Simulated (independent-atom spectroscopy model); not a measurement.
# IrCl₄F₆: X-ray fluorescence

Material: IrCl₄F₆, density 3.538 g/cm³ (from a DFT-relaxed cell). Calculated with the Sherman equation for a thick sample under monochromatic light: primary fluorescence only, ideal detector. Only a fixed set of main lines is modelled (Kα, Kβ; from Sc Lℓ, Lη, Lα, Lβ1-4,6,15, Lγ1-3; from Gd Mα and Mβ, which are rough), and Siegbahn partners within 80 eV are merged at their weighted mean. Lines under 1 keV or 0.3 % are left out.

Conditions: 17.479 keV photons, incidence 90°, take-off 30° from the surface.

```
energy (keV)  assignment  relative intensity  depth (μm)
       1.979    Ir Mα1,2                 1.9         1.6
       2.052       Ir Mβ                0.77         1.6
       2.622    Cl Kα1,2                0.50         1.1
       8.041       Ir Lℓ                 3.7         9.9
       9.167    Ir Lα1,2               100.0          13
       9.650       Ir Lη                 1.7          14
      10.510      Ir Lβ4                 9.7          17
      10.525      Ir Lβ6                 1.5          17
      10.708      Ir Lβ1                78.6          18
      10.868      Ir Lβ3                12.3          18
      10.919   Ir Lβ2,15                25.6          18
      12.513      Ir Lγ1                12.1          14
      12.841      Ir Lγ2                 1.7          12
      12.924      Ir Lγ3                 2.2          12
```

The depth is the 1/e sampling depth of each line in this geometry.

No peak is listed for F: its lines are not excited, lie outside the range or fall under the cut.
